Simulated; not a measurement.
Is this ZnInP stable against decomposition?

All numbers below come from DFT PBE, scalar-relativistic, plane waves, PAW. All cells share a 420 eV cutoff and Γ-centred k meshes spaced at most about 0.3 Å⁻¹ (about 0.25 or finer for metals, 2π included). No spin polarisation.

Energies over the elements count from the elements' standard structures at the same level, with no fitted energy shifts. The references include black phosphorus.

All energies are static (0 K, no zero-point motion). No dispersion correction is applied, so the spacing and binding between layers, chains or molecules are poorly described (ZnInP P4/nmm). The reference form of P is held partly by dispersion forces, which this level lacks.

The competitors are the elements and 6 reference phases of this chemical system (from databases or known types: InP, InP3, Zn3In, Zn3P2, ZnIn3, ZnP2), relaxed at the same level; other known phases may be missing.

The candidate was reached from: NdTiGe type (P4/nmm).

```
Zn In P
1.0
     3.89398    0.00000    0.00000
     0.00000    3.89398    0.00000
     0.00000    0.00000    8.55956
Zn In P
2 2 2
Direct
  0.00000 0.00000 0.00000
  0.50000 0.50000 0.00000
  0.50000 0.00000 0.64412
  0.00000 0.50000 0.35588
  0.50000 0.00000 0.18190
  0.00000 0.50000 0.81810
```

The lowest competing mixture at this composition:

```tsv
phase	space group	source	share of atoms	ΔE_f (eV/atom)
In	-	element	0.2222	-0.0017
InP	F-43m (No. 216)	Materials Project	0.2222	-0.245
Zn3P2	P4_2/nmc (No. 137)	Materials Project	0.5556	-0.208
```

The lowest database cell of In (-0.0017) lies slightly below the reference, hence the non-zero entry.

Problem. What are the hull's energy here, the candidate's formation energy and its margin?

Solution. The hull lies at -0.170 eV/atom, the weighted sum of the last column. The candidate has -0.031 eV/atom, which is 139 meV/atom above it. The candidate matches no cell in the subsets of the Crystallography Open Database and the Materials Project at hand. It is metastable at best. Whether it is a true minimum wasn't tested by phonons.
